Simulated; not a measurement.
TaMo (rock salt, space group No. 225), PBEsol (plane waves, PAW), all energies at zero smearing, with the estimated change up to a 700 eV cutoff added, with one set of potentials and settings (totals compare only within such a set). Cell of 2 atoms (1 Ta, 1 Mo): -14702.792 eV.

```
element             reference phase  E (eV/atom)
-------  --------------------------  -----------
Ta       Im-3m, 1 atoms in the cell   -9807.4091
Mo       Im-3m, 1 atoms in the cell   -4897.5018
```

Formation energy per atom, worked out: (-14702.792 − 1×(-9807.4091) − 1×(-4897.5018))/2 = 1.059 eV/atom (102 kJ per mol of atoms), at 0 K, without zero-point energy or fitted corrections.

Space group Fm-3m (rock salt). The start of the workflow was typed in or built on a structure type; neither database checked (COD, Materials Project) lists it. Whether it is the stable phase at ambient conditions was not checked. The PBEsol relaxation kept the symmetry of its start. At this level the phase is mechanically unstable. The run is not spin-polarised. Its formation energy is positive at this level, so the cell may be metastable or incomplete. The references are the lowest solids computed at this level, not always the standard phases. Scalar-relativistic: spin–orbit coupling is off unless named, which matters more the heavier the elements.

Potentials: the earlier of the program's two PAW sets. The files were generated under PBE; for other functionals the program regenerates the frozen cores, and for LDA and PBEsol the local potential too.
